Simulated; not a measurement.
Here is the system:

P2Ru:
```
P2Ru
1.0
    5.10260     0.00000     0.00000
    0.00000     5.86861     0.00000
    0.00000     0.00000     2.86202
P Ru
4 2
Cartesian
  1.72225   5.11643   1.43101
  3.38035   0.75218   1.43101
  4.27355   3.68649   0.00000
  0.82905   2.18213   0.00000
  2.55130   2.93431   1.43101
  0.00000   0.00000   0.00000
```

This is the PBEsol-relaxed structure. Tensor components refer to the Cartesian frame of this cell.

Q: All from PBEsol in a plane-wave PAW code, unless another level is named. Estimate the electron effective mass.

A: 0.38, 0.76, 1.8 mₑ (principal values).

Q: Predict the HSE06 gap on the PBEsol cell.

A: 1.07 eV.

Q: Next, the hole effective mass with spin–orbit coupling?

A: 0.16, 0.30, 0.46 mₑ (principal values).

Q: Next, the conduction-band minimum?

A: on the Γ–Z line, 45 % of the way from Γ (k = 0.000, 0.000, 0.227 in fractions of the reciprocal vectors) (2 equivalent valleys).

Space group Pnnm. The workflow started from a Materials Project entry (that database holds measured and hypothetical structures alike); the Crystallography Open Database files this formula in space group No. 58, but the cells were not matched. Its standing as an ambient phase is unchecked. Symmetry was held in the PBEsol relaxation; whether a distortion lowers the energy is not shown. The run is not spin-polarised. Scalar-relativistic: spin–orbit coupling is off unless named, which matters more the heavier the elements.

Potentials: the later of the program's two PAW sets.
